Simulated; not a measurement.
A run. Input:

Input:
```yaml
crystal:
  lattice:
    - [7.5687330083, 0.0, 0.0]
    - [0.0, 7.5687330083, 0.0]
    - [0.0, 0.0, 7.5687330083]
  atoms:
    - { symbol: Ga, position: [0.25, 0.0, 0.5] }
    - { symbol: Ga, position: [0.5, 0.25, 0.0] }
    - { symbol: Ga, position: [0.5, 0.75, 0.0] }
    - { symbol: Ga, position: [0.75, 0.0, 0.5] }
    - { symbol: Ga, position: [0.0, 0.5, 0.75] }
    - { symbol: Ga, position: [0.0, 0.5, 0.25] }
    - { symbol: Sb, position: [0.25, 0.5, 0.0] }
    - { symbol: Sb, position: [0.0, 0.25, 0.5] }
    - { symbol: Sb, position: [0.0, 0.75, 0.5] }
    - { symbol: Sb, position: [0.75, 0.5, 0.0] }
    - { symbol: Sb, position: [0.5, 0.0, 0.75] }
    - { symbol: Sb, position: [0.5, 0.0, 0.25] }
kpoints:
  mp_grid: { grid: [4, 4, 4] }
hamiltonian:
  xc: r2scan
  pseudopotentials: { paw: { folder: ./paw }, kind: paw }
scf:
  occupations: { method: gaussian, width: 0.01 }
relax:
  f_tol: 0.002
  max_steps: 60
  cell: { stress_tol: 0.004 }
output: { eigenvalues: true }
```

Output (shortened):

```
Pseudopotential: Ga, paw, valence charge 13
Pseudopotential: Sb, paw, valence charge 15
Functional definition: r2SCAN
Crystal: 12 atoms, lattice volume = 433.580 Å³
Basis set: ecut = 500 eV, 11067 PW (Γ), exchange–correlation on 240×240×240 points (64 copies of the dense FFT grid, shifted against one another)
Bands: 101, of which v1, the nominal top of the filled ones, is band 84 counted from 1 (83 counted from 0)
Symmetry: 48 space group operations
Space group: Pm-3n (ITA 223), of the structure as read, at distance tolerance 7.6e-5 Å
k-points: 10 of 64
iter 1 solved again at ethr=1.97e-3 eV; its pass at ethr=3.10e-3 eV (dr2=3.30e0 eV) is discarded
SCF iter   1: F=—  HF=-61737.254762 eV  |F-HF|=—  |Δ(HF+E_count)|=         —  Δρ=3.22e-2  dr2=3.28e0  dr2_τ=2.82e-2  ethr=1.97e-3  ⟨swp⟩=1.8  Hψ=4944  notcnv=0
preconditioner: auto → LDOS
SCF iter   2: F=—  HF=-61737.351389 eV  |F-HF|=—  |Δ(HF+E_count)|=   9.66e-2  Δρ=8.30e-3  dr2=2.54e-1  dr2_τ=2.38e-3  ethr=1.95e-3  ⟨swp⟩=3.3  Hψ=2117  notcnv=0  defer=4
preconditioner: auto → Resta (q_TF=auto, 2.330 Å⁻¹)
SCF iter   3: F=—  HF=-61737.294917 eV  |F-HF|=—  |Δ(HF+E_count)|=   5.65e-2  Δρ=4.84e-3  dr2=5.25e-2  dr2_τ=8.04e-4  ethr=1.51e-4  ⟨swp⟩=3.0  Hψ=1797  notcnv=0  defer=100
SCF iter   4: F=—  HF=-61737.268170 eV  |F-HF|=—  |Δ(HF+E_count)|=   2.67e-2  Δρ=1.73e-3  dr2=8.09e-3  dr2_τ=6.79e-5  ethr=3.12e-5  ⟨swp⟩=2.0  Hψ=1518  notcnv=0  defer=101
SCF iter   5: F=—  HF=-61737.269653 eV  |F-HF|=—  |Δ(HF+E_count)|=   1.48e-3  Δρ=5.77e-4  dr2=7.25e-4  dr2_τ=7.46e-6  ethr=4.81e-6  ⟨swp⟩=2.1  Hψ=1526  notcnv=0  defer=101
SCF iter   6: F=—  HF=-61737.269929 eV  |F-HF|=—  |Δ(HF+E_count)|=   2.76e-4  Δρ=1.07e-4  dr2=3.89e-5  dr2_τ=2.06e-7  ethr=4.32e-7  ⟨swp⟩=2.0  Hψ=1504  notcnv=0  defer=101
SCF iter   7: F=—  HF=-61737.269908 eV  |F-HF|=—  |Δ(HF+E_count)|=   2.13e-5  Δρ=1.68e-5  dr2=1.33e-6  dr2_τ=1.37e-8  ethr=2.32e-8  ⟨swp⟩=2.0  Hψ=1749  notcnv=0  defer=101
SCF iter   8: F=-61737.269908 eV  HF=-61737.269908 eV  |F-HF|=1.30e-8  |Δ(HF+E_count)|=   1.50e-7  Δρ=3.29e-6  dr2=3.90e-8  dr2_τ=6.52e-10  ethr=5.95e-11  ⟨swp⟩=10.8  Hψ=5513  notcnv=0
SCF 1 converged in 8 iterations: F = -61737.269908 eV  dr2 = 3.90e-8
relax step   1: F+E_penalty+E_count = -61737.26990799 eV  Δ(F+E_penalty+E_count) = +0.000e0 eV  max|allowed force component| = 4.462e-18 eV/Å  Δτ_max = 0.0000 Å  P = +0.027 GPa  Ω = 433.580 Å³  (8 SCF iters, dr2 threshold 1.00e-7 eV, accepted)
Crystal: 12 atoms, lattice volume = 434.049 Å³
iter 1 solved again at ethr=6.70e-9 eV; its pass at ethr=3.10e-3 eV (dr2=1.13e-5 eV) is discarded
SCF iter   1: F=—  HF=-61737.269766 eV  |F-HF|=—  |Δ(HF+E_count)|=         —  Δρ=3.26e-5  dr2=1.01e-5  dr2_τ=1.87e-5  ethr=6.70e-9  ⟨swp⟩=3.0  Hψ=4028  notcnv=0
preconditioner: auto → Resta (q_TF=auto, 2.329 Å⁻¹)
SCF iter   2: F=—  HF=-61737.269848 eV  |F-HF|=—  |Δ(HF+E_count)|=   8.22e-5  Δρ=2.33e-5  dr2=3.49e-6  dr2_τ=1.54e-8  ethr=6.02e-9  ⟨swp⟩=2.0  Hψ=1550  notcnv=0
SCF iter   3: F=—  HF=-61737.269849 eV  |F-HF|=—  |Δ(HF+E_count)|=   2.69e-7  Δρ=1.15e-5  dr2=1.03e-6  dr2_τ=5.20e-9  ethr=2.08e-9  ⟨swp⟩=2.0  Hψ=1310  notcnv=0
SCF iter   4: F=—  HF=-61737.269849 eV  |F-HF|=—  |Δ(HF+E_count)|=   1.36e-7  Δρ=7.31e-6  dr2=1.37e-7  dr2_τ=2.34e-9  ethr=6.14e-10  ⟨swp⟩=2.0  Hψ=1550  notcnv=0
SCF iter   5: F=—  HF=-61737.269849 eV  |F-HF|=—  |Δ(HF+E_count)|=   5.38e-9  Δρ=2.23e-6  dr2=3.66e-8  dr2_τ=1.31e-10  ethr=8.15e-11  ⟨swp⟩=2.0  Hψ=1421  notcnv=0
SCF iter   6: F=-61737.269849 eV  HF=-61737.269849 eV  |F-HF|=7.17e-9  |Δ(HF+E_count)|=   5.92e-8  Δρ=3.60e-7  dr2=1.50e-9  dr2_τ=3.12e-11  ethr=1.05e-12  ⟨swp⟩=4.9  Hψ=4075  notcnv=0
SCF 2 converged in 6 iterations: F = -61737.269849 eV  dr2 = 1.50e-9
relax step   2: F+E_penalty+E_count = -61737.26984876 eV  Δ(F+E_penalty+E_count) = +5.924e-5 eV  max|allowed force component| = 1.507e-17 eV/Å  Δτ_max = 0.0000 Å  P = -0.017 GPa  Ω = 434.049 Å³  energy of the carried Pulay correction = -7.373e-5 eV  (6 SCF …
Crystal: 12 atoms, lattice volume = 433.868 Å³
iter 1 solved again at ethr=1.03e-9 eV; its pass at ethr=3.10e-3 eV (dr2=1.72e-6 eV) is discarded
SCF iter   1: F=—  HF=-61737.269874 eV  |F-HF|=—  |Δ(HF+E_count)|=         —  Δρ=1.27e-5  dr2=1.54e-6  dr2_τ=2.76e-6  ethr=1.03e-9  ⟨swp⟩=3.0  Hψ=3886  notcnv=0
preconditioner: auto → Resta (q_TF=auto, 2.329 Å⁻¹)
SCF iter   2: F=—  HF=-61737.269887 eV  |F-HF|=—  |Δ(HF+E_count)|=   1.22e-5  Δρ=8.83e-6  dr2=5.05e-7  dr2_τ=2.32e-9  ethr=9.17e-10  ⟨swp⟩=2.0  Hψ=1550  notcnv=0
SCF iter   3: F=—  HF=-61737.269887 eV  |F-HF|=—  |Δ(HF+E_count)|=   3.20e-8  Δρ=4.62e-6  dr2=1.60e-7  dr2_τ=8.09e-10  ethr=3.01e-10  ⟨swp⟩=2.0  Hψ=1310  notcnv=0
SCF iter   4: F=—  HF=-61737.269887 eV  |F-HF|=—  |Δ(HF+E_count)|=   1.13e-8  Δρ=2.67e-6  dr2=1.83e-8  dr2_τ=3.44e-10  ethr=9.54e-11  ⟨swp⟩=2.0  Hψ=1550  notcnv=0
SCF iter   5: F=—  HF=-61737.269887 eV  |F-HF|=—  |Δ(HF+E_count)|=   1.40e-9  Δρ=8.14e-7  dr2=4.76e-9  dr2_τ=1.71e-11  ethr=1.09e-11  ⟨swp⟩=2.0  Hψ=1380  notcnv=0
SCF iter   6: F=-61737.269887 eV  HF=-61737.269887 eV  |F-HF|=8.44e-10  |Δ(HF+E_count)|=   7.23e-9  Δρ=1.27e-7  dr2=1.90e-10  dr2_τ=4.60e-12  ethr=1.00e-12  ⟨swp⟩=3.6  Hψ=3805  notcnv=0
SCF 3 converged in 6 iterations: F = -61737.269887 eV  dr2 = 1.90e-10
relax step   3: F+E_penalty+E_count = -61737.26988668 eV  Δ(F+E_penalty+E_count) = -3.793e-5 eV  max|allowed force component| = 1.800e-17 eV/Å  Δτ_max = 0.0000 Å  P = +0.000 GPa  Ω = 433.868 Å³  energy of the carried Pulay correction = -4.525e-5 eV  (6 SCF …
Crystal: 12 atoms, lattice volume = 433.868 Å³
iter 1 solved again at ethr=4.62e-7 eV; its pass at ethr=3.10e-3 eV (dr2=7.75e-4 eV) is discarded
SCF iter   1: F=—  HF=-61737.269954 eV  |F-HF|=—  |Δ(HF+E_count)|=         —  Δρ=4.00e-6  dr2=8.31e-9  dr2_τ=5.68e-10  ethr=4.62e-7  ⟨swp⟩=4.1  Hψ=6700  notcnv=0
preconditioner: auto → Resta (q_TF=auto, 2.329 Å⁻¹)
SCF iter   2: F=—  HF=-61737.269900 eV  |F-HF|=—  |Δ(HF+E_count)|=   5.35e-5  Δρ=2.38e-6  dr2=5.91e-9  dr2_τ=4.21e-9  ethr=4.95e-12  ⟨swp⟩=4.0  Hψ=3215  notcnv=0
SCF iter   3: F=—  HF=-61737.269900 eV  |F-HF|=—  |Δ(HF+E_count)|=   1.22e-7  Δρ=1.78e-6  dr2=1.89e-9  dr2_τ=2.90e-9  ethr=3.52e-12  ⟨swp⟩=2.0  Hψ=1483  notcnv=0
SCF iter   4: F=—  HF=-61737.269900 eV  |F-HF|=—  |Δ(HF+E_count)|=   3.40e-7  Δρ=5.68e-7  dr2=2.19e-10  dr2_τ=2.80e-10  ethr=1.13e-12  ⟨swp⟩=2.1  Hψ=1852  notcnv=0
SCF iter   5: F=—  HF=-61737.269900 eV  |F-HF|=—  |Δ(HF+E_count)|=   4.04e-8  Δρ=1.60e-7  dr2=6.25e-11  dr2_τ=6.22e-12  ethr=1.30e-13 (applied; sched 1.00e-12)  ⟨swp⟩=2.9  Hψ=1953  notcnv=0
SCF iter   6: F=—  HF=-61737.269900 eV  |F-HF|=—  |Δ(HF+E_count)|=   1.44e-9  Δρ=8.89e-8  dr2=2.01e-11  dr2_τ=3.02e-13  ethr=3.72e-14 (applied; sched 1.00e-12)  ⟨swp⟩=2.2  Hψ=1515  notcnv=0
SCF iter   7: F=—  HF=-61737.269900 eV  |F-HF|=—  |Δ(HF+E_count)|=  7.28e-11  Δρ=3.99e-8  dr2=3.53e-12  dr2_τ=1.05e-13  ethr=1.20e-14 (applied; sched 1.00e-12)  ⟨swp⟩=2.1  Hψ=1821  notcnv=0
SCF iter   8: F=—  HF=-61737.269900 eV  |F-HF|=—  |Δ(HF+E_count)|=  5.09e-11  Δρ=1.87e-8  dr2=7.26e-13  dr2_τ=2.90e-14  ethr=1.00e-12  ⟨swp⟩=3.5  Hψ=4456  notcnv=0
SCF iter   9: F=-61737.269900 eV  HF=-61737.269900 eV  |F-HF|=7.28e-12  |Δ(HF+E_count)|=    0.00e0  Δρ=5.72e-9  dr2=7.10e-14  dr2_τ=2.58e-15  ethr=1.00e-12  ⟨swp⟩=4.0  Hψ=3270  notcnv=0
SCF 4 converged in 9 iterations: F = -61737.269900 eV  dr2 = 7.10e-14
relax step   4: F+E_penalty+E_count = -61737.26989971 eV  Δ(F+E_penalty+E_count) = -1.302e-5 eV  max|allowed force component| = 2.042e-17 eV/Å  Δτ_max = 0.0000 Å  P = +0.000 GPa  Ω = 433.868 Å³  stress off target by 6.86e-5 GPa  SCF on the basis re-selected …
basis re-selected at this cell: Δ(F+E_penalty+E_count) = -1.302e-5 eV, ΔP = +0.000 GPa vs the last step
the relaxation is at rest under the 48 symmetry operations that the run kept from its start: a minimum is not shown …
SCF converged after 9 iterations
Free energy (F): -61737.269900 eV
Harris-Foulkes:  -61737.269900 eV  (|F-HF|=7.28e-12)
Internal energy: -61737.269900 eV  (E = F + TS)
E sigma→0 (E₀):  -61737.269900 eV
Fermi energy:    5.283247 eV
--- Per-component energies (eV) ---
  E_band       = -2060.439885
  E_kinetic    = 1638.837503
  E_local      = -25171.585557  (includes V_loc(G=0)·N_el)
  E_nonlocal   = 1793.921524
  E_hartree    = 12642.316998
  E_xc         = -880.931272
  E_vxc        = -907.370766  (∫ρ·V_xc dr)
  E_paw        = -39441.986680  (= ΣΔE_a)
  E_vpaw       = -4751.383019  (= ΣTr[D̂ρ^β])
  E_aug_tail   = 0.000469  (compensation charges beyond the density's cutoff)
  E_vtau       = 52.505916  (kinetic-family band-sum trace: ∫τ·v_τ [+ j·A + Jᵃ·Aᵃ] dr)
  E_ewald      = -12316.960836
  E_core_change = -0.882050  (= ΣΔE_core)
  E_smearing   =  0.000000  (= −TS)
  E_closure    = 0.000000  (closes the sum)
  Σ components = -61737.269900   (vs F -61737.269900, Δ=0.00e0)
  [band-id]    e_kinetic+e_local+e_nonlocal+2·e_hartree+e_vxc+e_vpaw+e_augmentation_tail+e_vtau = -2060.439933   (vs E_band -2060.439885, Δ=-4.78e-5)
--- Forces (eV/Å), atoms counted from 1 ---
  atom   1  Ga     0.00000000     0.00000000     0.00000000
  atom   2  Ga     0.00000000     0.00000000     0.00000000
  atom   3  Ga     0.00000000     0.00000000     0.00000000
  atom   4  Ga     0.00000000     0.00000000     0.00000000
  atom   5  Ga     0.00000000     0.00000000     0.00000000
  atom   6  Ga     0.00000000     0.00000000     0.00000000
  atom   7  Sb     0.00000000     0.00000000     0.00000000
  atom   8  Sb     0.00000000     0.00000000     0.00000000
  atom   9  Sb     0.00000000     0.00000000     0.00000000
  atom  10  Sb     0.00000000     0.00000000     0.00000000
  atom  11  Sb     0.00000000     0.00000000     0.00000000
  atom  12  Sb     0.00000000     0.00000000     0.00000000
  max |Σ_I F_I| component: 5.52e-18 eV/Å
--- Stress (GPa, compression-positive) ---
        0.000069       0.000000       0.000000
        0.000000       0.000069       0.000000
        0.000000       0.000000       0.000069
  P = ⅓ Tr σ = 0.0001 GPa (0.001 kbar)
--- Band table (eV; the first three rows and the last of 10) ---
  k-point 0: bands = ["-24.2695", "-24.2695", "-24.2695", "-24.2659", "-24.2659", "-24.2659", "-24.2607", "-24.2602", "-24.2602", "-24.2602", "-24.2598", "-24.2598", "-24.2598", "-24.2595", "-24.2595", "-24.2485", "-24.2485", "-24.2473", "-24.2473", …
  k-point 1: bands = ["-24.2690", "-24.2689", "-24.2689", "-24.2665", "-24.2654", "-24.2654", "-24.2610", "-24.2610", "-24.2603", "-24.2601", "-24.2599", "-24.2599", "-24.2598", "-24.2597", "-24.2559", "-24.2484", "-24.2484", "-24.2474", "-24.2473", …
  k-point 2: bands = ["-24.2685", "-24.2685", "-24.2678", "-24.2678", "-24.2637", "-24.2637", "-24.2632", "-24.2632", "-24.2600", "-24.2600", "-24.2600", "-24.2600", "-24.2599", "-24.2599", "-24.2483", "-24.2483", "-24.2475", "-24.2475", "-24.2473", …
  k-point 9: bands = ["-24.2645", "-24.2645", "-24.2645", "-24.2645", "-24.2645", "-24.2645", "-24.2633", "-24.2633", "-24.2633", "-24.2633", "-24.2630", "-24.2630", "-24.2478", "-24.2478", "-24.2478", "-24.2478", "-24.2478", "-24.2478", "-24.2463", …
--- Relaxed structure (3 steps of the walk, 3 accepted, 1 SCFs on fresh bases) ---
  F+E_penalty+E_count = -61737.26989971 eV   max|allowed force component| = 2.042e-17 eV/Å   (the final SCF, on the basis selected at the relaxed cell)
  cell:  # Å, volume = 433.8681 Å³
    - [7.570407167085791, 0.0, 0.0]
    - [0.0, 7.570407167085791, 0.0]
    - [0.0, 0.0, 7.570407167085791]
  atoms:
    - { symbol: Ga, position: [0.25, 0.0, 0.5] }
    - { symbol: Ga, position: [0.5, 0.25, 0.0] }
    - { symbol: Ga, position: [0.5, 0.75, 0.0] }
    - { symbol: Ga, position: [0.75, 0.0, 0.5] }
    - { symbol: Ga, position: [0.0, 0.5, 0.75] }
    - { symbol: Ga, position: [0.0, 0.5, 0.25] }
    - { symbol: Sb, position: [0.25, 0.5, 0.0] }
    - { symbol: Sb, position: [0.0, 0.25, 0.5] }
    - { symbol: Sb, position: [0.0, 0.75, 0.5] }
    - { symbol: Sb, position: [0.75, 0.5, 0.0] }
    - { symbol: Sb, position: [0.5, 0.0, 0.75] }
    - { symbol: Sb, position: [0.5, 0.0, 0.25] }
```

Cost: around 7 core-minutes (rough) on shared cores.

The start of the workflow was typed in or built on a structure type; neither database checked (COD, Materials Project) lists it. It is not the phase usual at ambient conditions (space group No. 216). The cell was relaxed with r²SCAN under the symmetry of its start; its stability against distortions is not shown here. Scalar-relativistic: spin–orbit coupling is off unless named, which matters more the heavier the elements.

Potentials: the earlier of the program's two PAW sets. The files were generated under PBE; for other functionals the program regenerates the frozen cores, and for LDA and PBEsol the local potential too.

The program is a plane-wave DFT code.
